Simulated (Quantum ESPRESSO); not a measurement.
**Quadrupole interaction in TiO₂**

```yaml
crystal:
  lattice:
    - [5.98683, 0.00000, 0.00000]
    - [0.00000, 3.77299, 0.00000]
    - [0.00000, 0.00000, 9.07315]
  atoms:
    - { symbol: Ti, position: [0.48787, 0.25000, 0.86415] }
    - { symbol: Ti, position: [0.51213, 0.75000, 0.13585] }
    - { symbol: Ti, position: [0.01213, 0.75000, 0.36415] }
    - { symbol: Ti, position: [0.98787, 0.25000, 0.63585] }
    - { symbol: O, position: [0.46232, 0.75000, 0.91832] }
    - { symbol: O, position: [0.53768, 0.25000, 0.08168] }
    - { symbol: O, position: [0.03768, 0.25000, 0.41832] }
    - { symbol: O, position: [0.96232, 0.75000, 0.58168] }
    - { symbol: O, position: [0.73610, 0.25000, 0.75453] }
    - { symbol: O, position: [0.26390, 0.75000, 0.24547] }
    - { symbol: O, position: [0.76390, 0.75000, 0.25453] }
    - { symbol: O, position: [0.23610, 0.25000, 0.74547] }
```
The geometry is a computed Materials Project entry, not a measured one. It is TiO2 in Pnma; whether this form has been observed was not checked. Stability against distortions was not tested. The run has no spin polarisation.

Convention: |Vzz| is the largest principal value, η_Q = (Vxx − Vyy)/Vzz, |C_Q| = |eQVzz/h|. Cores are frozen. Against all-electron runs on small test molecules, this scheme's |Vzz| missed by −2 to +6 % on O. Ti had no test against all-electron runs.

Quadrupole moments taken as inputs (sizes, barn, from the tables of PySCF and pymatgen): ⁴⁷Ti 0.302, ¹⁷O 0.0256.

### Question
What do the calculations give at each independent site (field gradients by PBE PAW (JTH datasets; density from pw.x of a modified build of Quantum ESPRESSO, gradients reconstructed from it by a script), 22.5 Ha, k-mesh 4×6×3 through Γ)?

### Answer
| site | site symmetry | Vzz (10²¹ V/m²) | η_Q | ∣C_Q∣ (MHz) |
|---|---|---|---|---|
| Ti (atoms 1, 2, 3, 4) | m | 1.51 | 0.19 | 11.1 (⁴⁷Ti) |
| O1 (atoms 5, 6, 7, 8) | m | -1.71 | 0.90 | 1.06 (¹⁷O) |
| O2 (atoms 9, 10, 11, 12) | m | 2.15 | 0.10 | 1.33 (¹⁷O) |
